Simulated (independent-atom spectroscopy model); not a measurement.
Simulated characterisation of BaIrO₃

Density 9.091 g/cm³ (from a cell in the Crystallography Open Database); formula mass 378 g/mol; mass fractions Ba 36.4 %, Ir 50.9 %, O 12.7 %.

**Electron mean free paths.** Calculated: TPP-2M for λ, Dirac partial waves of free atoms for elastic scattering, and the effective attenuation length L = λ(1 − 0.738 ω), ω being the single-scattering albedo. The TPP-2M gap parameter is set to 0, which shortens the paths if the solid is an insulator. Both formulas are extrapolated above 2 keV.

TPP-2M valence count per formula unit: 29; free-electron plasmon energy 24.1 eV.

```csv
energy (eV),inelastic λ (nm),elastic (nm),transport (nm),albedo,attenuation length (nm)
100,0.464,0.227,0.781,0.373,0.337
112,0.475,0.241,0.862,0.355,0.351
203,0.595,0.332,1.38,0.302,0.462
300,0.736,0.415,1.75,0.296,0.575
1000,1.67,0.815,4.58,0.267,1.34
5000,5.94,2.11,33.4,0.151,5.28
8000,8.79,2.84,65.6,0.118,8.02
10000,10.6,3.27,90.3,0.105,9.78
```

**X-ray fluorescence.** Calculated with the Sherman equation for a thick sample under monochromatic light: primary fluorescence only, ideal detector. Only a fixed set of main lines is modelled (Kα, Kβ; from Sc Lℓ, Lη, Lα, Lβ1-4,6,15, Lγ1-3; from Gd Mα and Mβ, which are rough), and Siegbahn partners within 80 eV are merged at their weighted mean. Lines under 1 keV or 0.3 % are left out.

Conditions: 15 keV photons, incidence 30°, take-off 60° from the surface.

```
energy (keV)  assignment  relative intensity  depth (μm)
       1.979    Ir Mα1,2                 2.9        0.57
       2.052       Ir Mβ                 1.2        0.57
       4.465    Ba Lα1,2                 4.3         1.3
       4.827      Ba Lβ1                 2.9         1.5
       4.897    Ba Lβ3,4                 1.6         1.6
       5.157   Ba Lβ2,15                0.88         1.7
       5.531      Ba Lγ1                0.47         1.5
       5.804    Ba Lγ2,3                0.34         1.5
       8.041       Ir Lℓ                 4.1         2.4
       9.167    Ir Lα1,2               100.0         2.9
       9.650       Ir Lη                 1.6         3.1
      10.510      Ir Lβ4                 7.5         3.4
      10.525      Ir Lβ6                 1.4         3.4
      10.708      Ir Lβ1                67.8         3.4
      10.868      Ir Lβ3                 9.3         3.5
      10.919   Ir Lβ2,15                22.0         3.5
      12.513      Ir Lγ1                12.5         3.3
      12.841      Ir Lγ2                 1.7         3.1
      12.924      Ir Lγ3                 2.2         3.1
```

The depth is the 1/e sampling depth of each line in this geometry.

**X-ray optical constants.** Computed refractive index n = 1 − δ + iβ (Henke tables, independent atoms, no near-edge structure). The attenuation length counts photoabsorption alone, and no critical angle is given where β exceeds 0.3 δ.

```
hν (eV)          δ          β  attenuation length (μm)  critical angle (°)
   68.9  7.772e-02  5.676e-02                   0.0252                   –
   73.4  7.131e-02  4.513e-02                   0.0298                   –
    170  2.095e-02  6.108e-03                   0.0950                11.7
    235  9.674e-03  4.512e-03                   0.0930                   –
  676.8  1.773e-03  9.446e-04                    0.154                   –
  929.7  1.152e-03  6.712e-04                    0.158                   –
   1740  3.974e-04  1.069e-04                    0.531                1.62
 2293.2  2.380e-04  9.257e-05                    0.465                   –
 5414.7  4.847e-05  8.030e-06                     2.27               0.564
 9251.7  1.769e-05  1.488e-06                     7.17               0.341
```

The total electron density is 2.28 per Å³.
